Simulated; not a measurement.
ZnCdTe₂:
```yaml
crystal:
  lattice:
    - [2.21509, 1.27889, 7.28465]
    - [-2.21509, 1.27889, 7.28465]
    - [0.00000, -2.55777, 7.28465]
  atoms:
    - { symbol: Zn, position: [0.49934, 0.49934, 0.49934] }
    - { symbol: Cd, position: [0.00161, 0.00161, 0.00161] }
    - { symbol: Te, position: [0.12959, 0.12959, 0.12959] }
    - { symbol: Te, position: [0.61948, 0.61948, 0.61948] }
```

Relaxed with PBEsol. Special points in fractions of this cell's reciprocal vectors: Γ (0.000, 0.000, 0.000); T (0.500, 0.500, 0.500); H2 (0.813, 0.187, 0.500); H0 (0.500, -0.187, 0.187); L (0.500, 0.000, 0.000); S0 (0.344, -0.344, 0.000); S2 (0.656, 0.000, 0.344); F (0.500, 0.000, 0.500).

List the band energies nearest the valence-band maximum at these points for PBEsol with spin–orbit coupling (plane waves, PAW).

In eV from the valence-band maximum; about four levels below and three above (degenerate sets whole), none deeper than 8.9 eV; points with the same levels are listed once.

| k | below | above |
|---|---|---|
| Γ | -0.12 -0.12 0.00 0.00 | 0.44 0.44 1.51 1.51 |
| T | -0.81 -0.81 -0.32 -0.32 | 1.21 1.21 2.11 2.11 |
| H2 | -1.99 -1.95 -1.88 -1.86 | 2.54 2.60 2.70 |
| L | -2.05 -2.05 -1.60 -1.60 | 2.13 2.13 2.84 2.84 |
| S0 | -2.11 -1.98 -1.87 -1.84 | 2.42 2.46 3.12 |
| F | -1.46 -1.46 -0.93 -0.93 | 1.31 1.31 1.99 1.99 |

Space group R3m. The first step of the workflow began from a Materials Project structure, measured or hypothetical; the Crystallography Open Database copy checked does not list it. Whether it is the stable phase at ambient conditions was not checked. The cell was relaxed with PBEsol under the symmetry of its start; its stability against distortions is not shown here.

Potentials: the later of the program's two PAW sets.
